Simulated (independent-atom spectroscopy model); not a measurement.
**X-ray reflectivity of Ti / La₂O₃ / GaN**

Simulated: specular X-ray reflectivity by Parratt recursion with Névot-Croce roughness and Henke factors; no beam divergence or background; θ is the grazing angle of incidence, not 2θ. Photon energy 8047.8 eV; layers from the top.

```
layer  density (g/cm³)  thickness (nm)  roughness of its top (nm)
   Ti             3.95            1.84                       0.28
La₂O₃             6.27            2.31                       0.61
  GaN             6.15       substrate                       0.77
```

```
θ (°)  log₁₀ R
  0.1    -0.03
 0.15    -0.04
  0.2    -0.06
 0.25    -0.08
  0.3    -0.13
 0.35    -0.67
  0.4    -1.29
 0.45    -1.65
  0.5    -1.92
 0.55    -2.14
  0.6    -2.33
 0.65    -2.50
  0.7    -2.65
 0.75    -2.80
  0.8    -2.94
 0.85    -3.08
  0.9    -3.23
 0.95    -3.38
    1    -3.53
 1.05    -3.69
  1.1    -3.84
 1.15    -3.99
  1.2    -4.13
 1.25    -4.25
  1.3    -4.34
 1.35    -4.41
  1.4    -4.46
 1.45    -4.49
  1.5    -4.51
 1.55    -4.52
  1.6    -4.54
 1.65    -4.56
  1.7    -4.59
 1.75    -4.62
  1.8    -4.66
 1.85    -4.70
  1.9    -4.74
 1.95    -4.79
    2    -4.84
 2.05    -4.89
  2.1    -4.95
 2.15    -5.00
  2.2    -5.05
 2.25    -5.11
  2.3    -5.17
 2.35    -5.22
  2.4    -5.28
 2.45    -5.33
  2.5    -5.39
 2.55    -5.44
```

The reflectivity stays below one half from 0.35° on. Away from its ends the grid shows no minima deeper than 0.02 in log₁₀ R, and log₁₀ R is -5.4 at 2.55°.
